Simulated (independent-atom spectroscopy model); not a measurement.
**X-ray reflectivity of Ni / SrTiO₃**

Simulated: specular X-ray reflectivity by Parratt recursion with Névot-Croce roughness and Henke factors; no beam divergence or background; θ is the grazing angle of incidence, not 2θ. Photon energy 8047.8 eV; layers from the top.

```csv
layer,density (g/cm³),thickness (nm),roughness of its top (nm)
Ni,7.59,17.2,0.37
SrTiO₃,5.12,substrate,0.77
```

(θ (°), log₁₀ R): (0.100, -0.01), (0.150, -0.01), (0.200, -0.01), (0.250, -0.02), (0.300, -0.03), (0.350, -0.10), (0.400, -0.51), (0.450, -1.49), (0.500, -1.31), (0.550, -1.50), (0.600, -2.01), (0.650, -2.26), (0.700, -2.12), (0.750, -2.20), (0.800, -2.53), (0.850, -2.85), (0.900, -2.79), (0.950, -2.74), (1.000, -2.88), (1.050, -3.16), (1.100, -3.34), (1.150, -3.27), (1.200, -3.26), (1.250, -3.40), (1.300, -3.63), (1.350, -3.74), (1.400, -3.70), (1.450, -3.71), (1.500, -3.83), (1.550, -4.01), (1.600, -4.10), (1.650, -4.09), (1.700, -4.11), (1.750, -4.22), (1.800, -4.36), (1.850, -4.44), (1.900, -4.45), (1.950, -4.49), (2.000, -4.58), (2.050, -4.69), (2.100, -4.76), (2.150, -4.80), (2.200, -4.84), (2.250, -4.92), (2.300, -5.01), (2.350, -5.08), (2.400, -5.13), (2.450, -5.18), (2.500, -5.25), (2.550, -5.33)

The reflectivity stays below one half from 0.4° on. Away from its ends the grid shows 5 minima deeper than 0.02 in log₁₀ R, and log₁₀ R is -5.3 at 2.55°.
